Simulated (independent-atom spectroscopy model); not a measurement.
# Bi₂MoO₆: photoelectron survey

Material: Bi₂MoO₆, density 8.056 g/cm³ (from a DFT-relaxed cell). Simulated survey. Each area is atoms × Dirac-Hartree-Slater cross section × dipole angular factor (unpolarised light) × TPP-2M mean free path, with flat transmission and tabulated elemental binding energies, so there are no chemical shifts. The TPP-2M gap parameter is set to 0, which shortens the paths if the solid is an insulator. Listed are full shells bound by more than 14 eV, with kinetic energy above 150 eV and area above 1 % of the strongest (a doublet is listed only if both partners pass the cuts on binding and kinetic energy, and then whole if its stronger partner passes 1 %); Auger lines and the 2s levels of N, O and F are left out, and shallow levels are bands in real solids.

Conditions: photon energy 1486.7 eV, 90° between source and analyser.

```
binding energy (eV)  assignment  relative intensity
               23.8    Bi 5d5/2                14.6
               26.9    Bi 5d3/2                10.1
               35.5    Mo 4p3/2                 3.8
               37.6    Mo 4p1/2                 1.9
               63.2       Mo 4s                 2.0
               92.6    Bi 5p3/2                11.7
              119.0    Bi 5p1/2                 4.5
              157.0    Bi 4f7/2               100.0
              159.3       Bi 5s                 4.7
              162.3    Bi 4f5/2                78.3
              227.9    Mo 3d5/2                20.0
              231.1    Mo 3d3/2                13.8
              394.0    Mo 3p3/2                21.1
              411.6    Mo 3p1/2                10.6
              440.1    Bi 4d5/2                84.0
              464.0    Bi 4d3/2                54.4
              506.3       Mo 3s                 8.3
              532.0        O 1s                59.2
              678.8    Bi 4p3/2                34.6
              805.2    Bi 4p1/2                 9.8
              939.0       Bi 4s                 8.8
```

Question: How do the shares of the listed intensity compare with the atomic fractions?

Answer: Bi: 74.7 % of the intensity, 22.2 % of the atoms; Mo: 14.7 % of the intensity, 11.1 % of the atoms; O: 10.6 % of the intensity, 66.7 % of the atoms. Subshell cross sections and mean free paths differ from peak to peak.
